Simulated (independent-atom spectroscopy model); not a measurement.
**Photoelectron survey of ZrO₂**

Material: ZrO₂, density 5.68 g/cm³ (nominal value). Simulated without chemical shifts from Dirac-Slater cross sections, dipole angular factors and TPP-2M paths; analyser transmission is flat. The TPP-2M gap parameter is 5.8 eV. Listed are full shells bound by more than 14 eV, with kinetic energy above 150 eV and area above 1 % of the strongest (a doublet is listed only if both partners pass the cuts on binding and kinetic energy, and then whole if its stronger partner passes 1 %); Auger lines and the 2s levels of N, O and F are left out, and shallow levels are bands in real solids.

Conditions: photon energy 1253.6 eV, 54.7° between source and analyser.

Peaks as binding energy (eV) (assignment, relative intensity): 27.1 (Zr 4p3/2, 15.5), 28.5 (Zr 4p1/2, 8.0), 50.6 (Zr 4s, 7.8), 178.8 (Zr 3d5/2, 100.0), 181.1 (Zr 3d3/2, 68.6), 329.8 (Zr 3p3/2, 93.0), 343.5 (Zr 3p1/2, 46.7), 430.3 (Zr 3s, 33.7), 532.0 (O 1s, 99.7).

Q: How do the shares of the listed intensity compare with the atomic fractions?

A: Zr: 78.9 % of the intensity, 33.3 % of the atoms; O: 21.1 % of the intensity, 66.7 % of the atoms. Subshell cross sections and mean free paths differ from peak to peak.
